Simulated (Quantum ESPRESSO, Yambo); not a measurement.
## Quasiparticle gap of AlAs at -3 % isotropic strain

```
CELL_PARAMETERS angstrom
      3.88425     0.00000     0.00000
     -1.94213     3.36386     0.00000
      0.00000     0.00000     6.37927
ATOMIC_POSITIONS crystal
  Al 0.33333 0.66667 0.00071
  Al 0.66667 0.33333 0.50071
  As 0.33333 0.66667 0.37529
  As 0.66667 0.33333 0.87529
```

The PBEsol cell relaxed from Materials Project entry mp-8881 was given an isotropic strain of -3 % on all lattice vectors, and the atoms were relaxed again.

Starting point: PBE (stringent potentials; Quantum ESPRESSO, PseudoDojo norm-conserving, 104 Ry, scalar-relativistic). G0W0 in Yambo: 3×3×2 Γ-centred k mesh, bands 9 to 404 and a 15 Ry block in the screening, 404 bands in G with the Bruneval-Gonze terminator, plasmon pole fitted at 27.2 eV.

```json
{
 "PBE gap along the band path": "1.68 eV",
 "PBE gap between the mesh's edge points (Γ → K)": "1.97 eV",
 "G0W0 gap between the same points": "2.58 eV",
 "PBE smallest direct gap on the mesh (at Γ)": "2.07 eV",
 "G0W0 direct gap at that point": "2.87 eV",
 "estimate of the fundamental G0W0 gap (path gap plus the correction; the mesh misses a band edge)": "2.29 eV"
}
```

| k point | band | E PBE (eV) | E QP (eV) | shift (eV) | Z |
|---|---|---|---|---|---|
| Γ | VB | 0.00 | -0.72 | -0.72 | 0.79 |
| Γ | CB | 2.07 | 2.15 | 0.08 | 0.80 |
| A | VB | -0.59 | -1.37 | -0.78 | 0.79 |
| A | CB | 2.91 | 3.00 | 0.09 | 0.80 |
| K | VB | -2.74 | -3.63 | -0.89 | 0.78 |
| K | CB | 1.97 | 1.86 | -0.11 | 0.81 |

Energies count from the PBE valence-band maximum.

Convergence of the G0W0 settings was not tested. The k mesh is coarse.

Spin-orbit splittings are left out.

This is not the ordinary phase of the substance; no match was found in the copy of COD used, and its stability was not checked.
